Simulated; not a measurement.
A starting guess for C:

```xyz
2
Lattice="0.0000 1.7850 1.7850 1.7850 0.0000 1.7850 1.7850 1.7850 0.0000" Properties=species:S:1:pos:R:3 pbc="T T T"
C      1.7850     1.7850     1.7850
C      2.6775     2.6775     2.6775
```

Task: What pressure does PBE+D3(BJ) (plane waves, PAW) find here?

Result: -4.8 GPa.

Task: Cell and atoms are relaxed under the start's symmetry. What changes?

Result: The volume shrinks by 1.1 % and the energy changes by -1 meV/atom; space group Fd-3m. Structure at the end of this first relaxation, on an 11×11×11 k-mesh:
```xyz
2
Lattice="0.0000 1.7784 1.7784 1.7784 0.0000 1.7784 1.7784 1.7784 0.0000" Properties=species:S:1:pos:R:3 pbc="T T T"
C      1.7784     1.7784     1.7784
C      2.6677     2.6677     2.6677
```

The cell was relaxed with PBE+D3(BJ) under the symmetry of its start.

Potentials: the later of the program's two PAW sets.
